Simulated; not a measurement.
Input:

Input:
```yaml
crystal:
  lattice:
    - [2.667654632, 0.0, 0.0]
    - [-1.333827316, 2.3335926059, 0.0]
    - [0.0, 0.0, 31.0]
  periodic: [true, true, false]
  atoms:
    - { symbol: Pd, position: [0.3333333333, 0.6666666667, 0.4621399168] }
    - { symbol: Pd, position: [0.6666666667, 0.3333333333, 0.5378600832] }
kpoints:
  mp_grid: { grid: [30, 30, 1] }
basis: { xc_grid: 2 }
hamiltonian:
  xc: pbe
  pseudopotentials: { kind: paw }
scf:
  occupations: { method: gaussian, width: 0.1 }
relax:
  f_tol: 0.005
  max_steps: 150
output:
  eigenvalues: true
  stress: true
  write_potential: true
  volumetric_format: []
```

Output (shortened):

```
WARN output.stress: scf.convergence.dr2_threshold = 2.5e-8 eV (the default of a walk held to its f_tol) is looser than the 2e-10 eV advised for a printed …
Pseudopotential: Pd, paw, valence charge 18
Functional definition: PBE
Crystal: 2 atoms, lattice volume = 192.982 Å³
Basis set: ecut = 420 eV, 3841 PW (Γ), exchange–correlation on 36×36×432 points (8 copies of the dense FFT grid, shifted against one another)
Bands: 22, of which v1, the nominal top of the filled ones, is band 18 counted from 1 (17 counted from 0)
Symmetry: 4 space group operations
Space group: C2/m (ITA 12), of the structure as read, at distance tolerance 5.8e-5 Å
k-points: 241 of 900
SCF iter   1: F=—  HF=-13944.658301 eV  |F-HF|=—  |Δ(HF+E_count)|=         —  Δρ=3.23e-3  dr2=1.09e-2  ethr=1.77e-3  ⟨swp⟩=13.0  Hψ=43143  notcnv=0
preconditioner: auto → LDOS
SCF iter   2: F=—  HF=-13944.664633 eV  |F-HF|=—  |Δ(HF+E_count)|=   6.33e-3  Δρ=3.39e-3  dr2=1.81e-2  ethr=3.02e-5  ⟨swp⟩=3.8  Hψ=17299  notcnv=0  defer=2
SCF iter   3: F=—  HF=-13944.659736 eV  |F-HF|=—  |Δ(HF+E_count)|=   4.90e-3  Δρ=5.82e-4  dr2=1.04e-3  ethr=3.02e-5  ⟨swp⟩=3.6  Hψ=12906  notcnv=0  defer=2
SCF iter   4: F=—  HF=-13944.659468 eV  |F-HF|=—  |Δ(HF+E_count)|=   2.68e-4  Δρ=1.45e-4  dr2=5.96e-5  ethr=2.89e-6  ⟨swp⟩=3.5  Hψ=12227  notcnv=0  defer=2
SCF iter   5: F=—  HF=-13944.659569 eV  |F-HF|=—  |Δ(HF+E_count)|=   1.01e-4  Δρ=7.05e-5  dr2=1.01e-5  ethr=1.66e-7  ⟨swp⟩=3.1  Hψ=11083  notcnv=0  defer=2
iter 6 did not close the SCF: its close was put off until two iterations running show no level that it waits for move by more than its bar …
SCF iter   6: F=-13944.659570 eV  HF=-13944.659569 eV  |F-HF|=1.08e-6  |Δ(HF+E_count)|=   2.26e-8  Δρ=9.81e-6  dr2=1.26e-7  ethr=1.74e-9  ⟨swp⟩=23.0  Hψ=73512  notcnv=0
iter 7 did not close the SCF: its close was put off until two iterations running show no level that it waits for move by more than its bar …
SCF iter   7: F=-13944.659570 eV  HF=-13944.659570 eV  |F-HF|=2.01e-7  |Δ(HF+E_count)|=   8.99e-7  Δρ=2.61e-6  dr2=1.81e-8  ethr=3.50e-10  ⟨swp⟩=14.5  Hψ=52489  notcnv=0
SCF iter   8: F=-13944.659570 eV  HF=-13944.659570 eV  |F-HF|=2.58e-8  |Δ(HF+E_count)|=   1.80e-7  Δρ=8.44e-7  dr2=1.54e-9  ethr=5.02e-11  ⟨swp⟩=12.8  Hψ=45205  notcnv=0
SCF 1 converged in 8 iterations: F = -13944.659570 eV  dr2 = 1.54e-9
relax step   1: F+E_penalty+E_count = -13944.65956974 eV  Δ(F+E_penalty+E_count) = +0.000e0 eV  max|allowed force component| = 3.850e-2 eV/Å  Δτ_max = 0.0000 Å  (8 SCF iters, dr2 threshold 6.25e-7 eV, accepted)
Crystal: 2 atoms, lattice volume = 192.982 Å³
iter 1 solved again at ethr=2.57e-6 eV; its pass at ethr=3.10e-3 eV (dr2=9.24e-4 eV) is discarded
SCF iter   1: F=—  HF=-13944.659745 eV  |F-HF|=—  |Δ(HF+E_count)|=         —  Δρ=8.24e-4  dr2=8.90e-4  ethr=2.57e-6  ⟨swp⟩=3.6  Hψ=22114  notcnv=0  defer=1
preconditioner: auto → LDOS
SCF iter   2: F=—  HF=-13944.660026 eV  |F-HF|=—  |Δ(HF+E_count)|=   2.81e-4  Δρ=6.13e-4  dr2=2.37e-3  ethr=2.47e-6  ⟨swp⟩=3.3  Hψ=12604  notcnv=0  defer=1  recentre
SCF iter   3: F=—  HF=-13944.659569 eV  |F-HF|=—  |Δ(HF+E_count)|=   4.57e-4  Δρ=2.46e-4  dr2=8.33e-5  ethr=2.47e-6  ⟨swp⟩=3.3  Hψ=11769  notcnv=0  defer=1
SCF iter   4: F=—  HF=-13944.659648 eV  |F-HF|=—  |Δ(HF+E_count)|=   7.89e-5  Δρ=3.89e-5  dr2=1.84e-6  ethr=2.31e-7  ⟨swp⟩=3.2  Hψ=10617  notcnv=0  defer=1
SCF iter   5: F=—  HF=-13944.659648 eV  |F-HF|=—  |Δ(HF+E_count)|=   2.21e-8  Δρ=9.68e-6  dr2=9.51e-8  ethr=5.12e-9  ⟨swp⟩=3.5  Hψ=12472  notcnv=0  defer=1
SCF iter   6: F=-13944.659648 eV  HF=-13944.659648 eV  |F-HF|=2.30e-8  |Δ(HF+E_count)|=   6.55e-8  Δρ=3.73e-6  dr2=2.52e-8  ethr=2.57e-10  ⟨swp⟩=20.8  Hψ=58958  notcnv=0
SCF 2 converged in 6 iterations: F = -13944.659648 eV  dr2 = 2.52e-8
relax step   2: F+E_penalty+E_count = -13944.65964809 eV  Δ(F+E_penalty+E_count) = -7.835e-5 eV  max|allowed force component| = 3.610e-2 eV/Å  Δτ_max = 0.0087 Å  (6 SCF iters, dr2 threshold 9.27e-8 eV, accepted)
Crystal: 2 atoms, lattice volume = 192.982 Å³
SCF iter   1: F=—  HF=-13944.659722 eV  |F-HF|=—  |Δ(HF+E_count)|=         —  Δρ=3.36e-4  dr2=1.59e-4  ethr=3.78e-6  ⟨swp⟩=2.9  Hψ=13220  notcnv=0  defer=2
preconditioner: auto → LDOS
SCF iter   2: F=—  HF=-13944.659778 eV  |F-HF|=—  |Δ(HF+E_count)|=   5.60e-5  Δρ=2.83e-4  dr2=4.95e-4  ethr=4.42e-7  ⟨swp⟩=3.8  Hψ=15183  notcnv=0  defer=2  recentre
SCF iter   3: F=—  HF=-13944.659685 eV  |F-HF|=—  |Δ(HF+E_count)|=   9.24e-5  Δρ=6.44e-5  dr2=3.43e-6  ethr=4.42e-7  ⟨swp⟩=3.4  Hψ=11448  notcnv=0  defer=2
SCF iter   4: F=—  HF=-13944.659782 eV  |F-HF|=—  |Δ(HF+E_count)|=   9.68e-5  Δρ=1.82e-5  dr2=4.73e-7  ethr=9.54e-9  ⟨swp⟩=3.4  Hψ=12379  notcnv=0  defer=2
SCF iter   5: F=-13944.659782 eV  HF=-13944.659782 eV  |F-HF|=2.37e-8  |Δ(HF+E_count)|=   2.83e-8  Δρ=3.34e-6  dr2=1.47e-8  ethr=2.26e-10  ⟨swp⟩=21.1  Hψ=60800  notcnv=0
SCF 3 converged in 5 iterations: F = -13944.659782 eV  dr2 = 1.47e-8
relax step   3: F+E_penalty+E_count = -13944.65978208 eV  Δ(F+E_penalty+E_count) = -1.340e-4 eV  max|allowed force component| = 4.027e-3 eV/Å  Δτ_max = 0.0034 Å  (5 SCF iters, accepted)
WARN: The input density's exchange-correlation potential varies sharply where the density is thin …
the relaxation is at rest under the 4 symmetry operations that the run kept from its start: a minimum is not shown …
SCF converged after 5 iterations
Stability not checked: this state was not tested for a lower state beside it, because too few of the mixer's solves of this state at the end of the SCF gave a …
Free energy (F): -13944.659782 eV
Harris-Foulkes:  -13944.659782 eV  (|F-HF|=2.37e-8)
Internal energy: -13944.640031 eV  (E = F + TS)
E sigma→0 (E₀):  -13944.649907 eV
Entropy (-TS):   -0.019751 eV (-9.875 meV/atom)
Fermi energy:    -5.255666 eV
--- Per-component energies (eV) ---
  E_band       = -1163.369092
  E_kinetic    = 1027.707757
  E_local      = -122710.928919  (includes V_loc(G=0)·N_el)
  E_nonlocal   = 435.239698
  E_hartree    = 60583.127040
  E_xc         = -336.055741
  E_vxc        = -421.360939  (∫ρ·V_xc dr)
  E_paw        = -7501.306970  (= ΣΔE_a)
  E_vpaw       = -660.270379  (= ΣTr[D̂ρ^β])
  E_aug_tail   = 0.000425  (compensation charges beyond the density's cutoff)
  E_ewald      = 54557.576678
  E_smearing   = -0.019751  (= −TS)
  E_closure    = 0.000000  (closes the sum)
  Σ components = -13944.659782   (vs F -13944.659782, Δ=0.00e0)
  [band-id]    e_kinetic+e_local+e_nonlocal+2·e_hartree+e_vxc+e_vpaw+e_augmentation_tail = -1163.358275   (vs E_band -1163.369092, Δ=1.08e-2)
--- Forces (eV/Å), atoms counted from 1 ---
  atom   1  Pd     0.00000000     0.00402715     0.00208640
  atom   2  Pd     0.00000000    -0.00402715    -0.00208640
  max |Σ_I F_I| component: 0.00e0 eV/Å
--- 2D stress c σ (N/m, compression-positive) ---
        1.583740       0.000000       0.000000
        0.000000       0.636324       0.000000
        0.000000       0.000000       0.000000
  P = ½ c Tr σ = 1.1100 N/m
--- Band table (eV; the first three rows and the last of 241) ---
  k-point 0: bands = ["-89.0864", "-89.0669", "-54.7138", "-54.7066", "-54.6952", "-54.6870", "-54.6630", "-54.4924", "-11.1764", "-10.2869", "-8.1515", "-7.8718", "-7.7383", "-7.7245", "-7.6051", "-6.0003", "-5.9709", "-5.9267", "-5.3723", "-5.3638", "-3.9083", "-0.2207"]
  k-point 1: bands = ["-89.0858", "-89.0664", "-54.7149", "-54.7112", "-54.6962", "-54.6923", "-54.6613", "-54.4921", "-11.1375", "-10.2522", "-8.1480", "-7.8883", "-7.7558", "-7.6992", "-7.5808", "-6.1986", "-5.9371", "-5.7761", "-5.4753", "-5.3639", "-3.7725", "-0.1916"]
  k-point 2: bands = ["-89.0840", "-89.0649", "-54.7247", "-54.7183", "-54.7068", "-54.6991", "-54.6572", "-54.4914", "-11.0228", "-10.1504", "-8.1419", "-7.9343", "-7.8032", "-7.6239", "-7.5087", "-6.4135", "-5.9668", "-5.7386", "-5.5356", "-5.3648", "-3.4443", "-0.1043"]
  k-point 240: bands = ["-89.0267", "-89.0202", "-55.0629", "-55.0531", "-54.8815", "-54.8602", "-54.5455", "-54.4900", "-9.1124", "-8.8352", "-8.8094", "-7.9735", "-7.5328", "-7.4676", "-7.2721", "-6.2274", "-6.0013", "-5.1894", "-1.9196", "-0.1643", "3.1149", "4.6644"]
--- Relaxed structure (3 steps of the walk, 3 accepted, 0 SCFs on fresh bases) ---
  F+E_penalty+E_count = -13944.65978208 eV   max|allowed force component| = 4.027e-3 eV/Å
  cell:  # Å, volume = 192.9818 Å³
    - [2.667654632, 0.0, 0.0]
    - [-1.333827316, 2.3335926059, 0.0]
    - [0.0, 0.0, 31.0]
  atoms:
    - { symbol: Pd, position: [0.33451527293727445, 0.669030545874549, 0.46201427582012866] }
    - { symbol: Pd, position: [0.6654847270627254, 0.33096945412545103, 0.5379857241798712] }
```

Cost: roughly 5 core-minutes on shared cores.

This run is a variant of the relaxed cell: strain -1 % along x, +0 % along y, atoms relaxed.

The layer was typed in or built on a layer type; whether it exists free-standing was not checked. The strained cell keeps its size and symmetry.

Potentials: the later of the program's two PAW sets.

The program is a plane-wave DFT code.
